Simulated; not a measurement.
# What DFT gives for NiHg

```
CELL_PARAMETERS angstrom
4.23303 0.00000 0.00000
0.00000 4.23303 0.00000
0.00000 0.00000 3.14969
ATOMIC_POSITIONS crystal
Ni 0.00000 0.50000 0.50000
Ni 0.50000 0.00000 0.50000
Hg 0.00000 0.00000 0.00000
Hg 0.50000 0.50000 0.00000
```

Single point with r2SCAN, no spin polarisation. Cutoff 500 eV, PAW datasets, 8×8×11 Γ-centred k mesh, fermi-dirac filling (width 0.1 eV).

Problem. Is it stable against the elements?

Solution. 0.26 eV an atom against the elements' usual phases (free molecules for gases, crystals otherwise, with no correction for O₂ or N₂), so at this geometry it isn't bound against them. Relaxing would lower it.

Problem. What happens at the Fermi level?

Solution. It is a metal, with about 2.2 states/eV a cell as the mean within 0.25 eV of the Fermi level, mostly Ni d (66 %) and Ni s (13 %).

Problem. Are the atoms at rest?

Solution. The forces vanish by the symmetry of the sites.

Problem. Is the cell too large or too small?

Solution. The pressure is 11.0 GPa (compression positive), so with the atoms held at these fractions the cell would first expand.

Problem. Describe some of the short contacts.

Solution. Ni–Hg at 2.64 Å: least valence density 0.32 e/Å³ and ELF 0.20 there. Ni–Ni at 2.99 Å: least valence density 0.17 e/Å³ and ELF 0.23 there. Hg–Hg at 2.99 Å: least valence density 0.24 e/Å³ and ELF 0.18 there. These are pseudo-fields; inside the PAW spheres they differ from the all-electron ones.

Origin: a database entry at a rescaled volume. Caveats: no spin polarisation, so a magnetic state may lie lower; atoms or cell far from equilibrium.

Cost: the run behind this (4 atoms in its input) needed 47 s (wall time) on one thread of Intel Xeon 6975P-C (Granite Rapids), with a peak memory of 0.7 GiB. Launch command: `dft run input.yaml --threads 1 --pin off --max-ram 2560MiB --backend cpu --events-out ev --progress --plain --runs-dir out`. The host was shared, so the time is rough. The program was a development build.
